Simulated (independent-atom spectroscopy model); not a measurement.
Calculated for a thin film: kinematic factor at the mean atomic weight, Rutherford cross section in the laboratory frame with L'Ecuyer screening, area = atoms × cross section. Energy loss, isotope splitting and nuclear resonances are left out, resolution is ideal, and atoms about as light as the ion give no peak. Conditions: 1.5 MeV ⁴He ions, scattering angle 120°.

Q: Which composition gives this spectrum?

```
energy (keV)  relative intensity
        1209                19.7
        1271                29.8
        1396               100.0
```

In this model the signal per atom, relative to the largest, is 0.147 for the peak at 1209, 0.223 for the peak at 1271, 1.00 for the peak at 1396.

A. Er₃Fe₂Ge₃
B. Er₃Fe₄Ge₄
C. Er₃FeGe₃
D. ErFe₂Ge₂

A: B. Assignments: 1209 Fe, 1271 Ge, 1396 Er. Intensity over signal per atom gives Fe 19.7/0.147 ≈ 130, Ge 29.8/0.223 ≈ 130, Er 100.0/1.00 ≈ 100, in the ratio 4 : 4 : 3.
